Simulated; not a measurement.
Cs$_{2}$TlGaF$_{6}$ in space group Fm-3m (No. 225; Cs on 8c, Tl on 4a, Ga on 4b, F on 24e) at seven volumes, PBEsol (plane waves, PAW), atoms relaxed at each in a fixed cubic cell. One row is withheld.

| V (Å³/atom) | P (GPa) |
|---|---|
| 17.303 | ? |
| 17.874 | 2.98 |
| 18.444 | 1.33 |
| 19.015 | -0.01 |
| 19.585 | -1.10 |
| 20.156 | -1.97 |
| 20.726 | -2.70 |

Q: Fit the shown pressures and predict the withheld one.

A: P = (3/2)B₀(x^(7/2) − x^(5/2))[1 + (3/4)(B′ − 4)(x − 1)] with x = (V₀/V)^(2/3). Least squares on the six rows gives V₀ = 19.011 Å³/atom, B₀ = 40.3 GPa, B′ = 5.90. At V = 17.303, x = 1.0648 and P = 5.00 GPa. The run itself gave 4.97 GPa.

The workflow started from a Materials Project entry (that database holds measured and hypothetical structures alike); the Crystallography Open Database copy checked does not list it. Its standing as an ambient phase is unchecked. Symmetry was held in the PBEsol relaxation; whether a distortion lowers the energy is not shown. Scalar-relativistic: spin–orbit coupling is off unless named, which matters more the heavier the elements.

Potentials: the later of the program's two PAW sets.
